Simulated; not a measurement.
C:
```
C
1.0
    0.00000     1.78580     1.78580
    1.78580     0.00000     1.78580
    1.78580     1.78580     0.00000
C
2
Direct
  0.50000   0.50000   0.50000
  0.75000   0.75000   0.75000
```

Relaxed with PBE. Special points in fractions of this cell's reciprocal vectors: Γ (0.000, 0.000, 0.000); X (0.500, 0.000, 0.500); U (0.625, 0.250, 0.625); K (0.375, 0.375, 0.750); L (0.500, 0.500, 0.500); W (0.500, 0.250, 0.750).

### Question
List the band energies nearest the valence-band maximum at these points for the unnamed program at the PBE level (PAW).

### Answer
In eV from the valence-band maximum; about four levels below and three above (degenerate sets whole), none deeper than 8.9 eV; … stands for higher levels left out; points with the same levels are listed once.

```csv
k,below,above
Γ,0.00 0.00 0.00,5.58 5.58 5.58 …
X,-6.28 -6.28,4.76 4.76 …
U,-5.35,5.67 10.70 …
L,-2.80 -2.80,8.45 8.45 …
W,-8.29 -8.29,10.60 10.60 …
```

Space group Fd-3m (diamond). The cell was relaxed with PBE under the symmetry of its start.

Potentials: the earlier of the program's two PAW sets.
